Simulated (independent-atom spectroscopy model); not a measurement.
Model calculation of the angle-resolved photoelectron peak ratio of a uniform film on a substrate, with effective attenuation lengths from TPP-2M inelastic mean free paths (nominal band gaps) corrected for elastic scattering by the single-scattering albedo, Dirac-Hartree-Slater cross sections, magic-angle geometry in the dipole approximation. Angles are from the surface normal. Film WSe₂ (8.82 g/cm³) on MgO (3.58 g/cm³), photon energy 1253.6 eV, peaks W 4d5/2 (film) and O 1s (substrate).

Attenuation lengths: 1.47 nm for the film peak in the film, 1.13 nm for the substrate peak in the film and 1.59 nm in the substrate.

Q: The model is R = R∞·[1 − exp(−d/(L_f cos θ))]/exp(−d/(L_s cos θ)), with L_f and L_s the lengths of the film and substrate peaks in the film, and R∞ = 0.7561 the ratio of the two bulk signals. How thick is the film?

| emission angle (°) | film/substrate ratio |
| --- | --- |
| 0 | 6.91 |
| 10 | 7.21 |
| 20 | 8.22 |
| 30 | 10.5 |
| 40 | 15.5 |
| 45 | 20.4 |
| 50 | 29.2 |
| 55 | 46.5 |

A: d = 2.7 nm. At normal emission 1 − exp(−d/L_f) = 0.840 and exp(−d/L_s) = 0.0920, which gives R ≈ 6.91.
